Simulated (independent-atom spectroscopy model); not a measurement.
Electron backscattering and penetration of BaEuZrSnO₆

Material: BaEuZrSnO₆, density 6.739 g/cm³ (from a DFT-relaxed cell). Simulated by single-scattering Monte Carlo in a thick homogeneous target (6000 tracks per energy, so values carry statistical noise): Dirac partial-wave elastic cross sections of free atoms and continuous slowing down by the Joy-Luo formula, without straggling or secondary electrons. Tracks are followed down to 3 % of the beam energy or 100 eV, whichever is larger.

Beam tilt 0° from the normal.

```tsv
beam (keV)	backscatter coefficient	mean exit energy / beam energy	depth holding 99 % of tracks (nm)	median deposition depth (nm)	radius holding 90 % of exits (nm)
3	0.34	0.71	76	23	35
10	0.36	0.71	460	140	240
15	0.37	0.73	880	260	470
```

Run: 1.1 s of CPU time on 1 thread of Intel(R) Xeon(R) Processor @ 2.60GHz (shared host), peak memory 0.87 GiB.
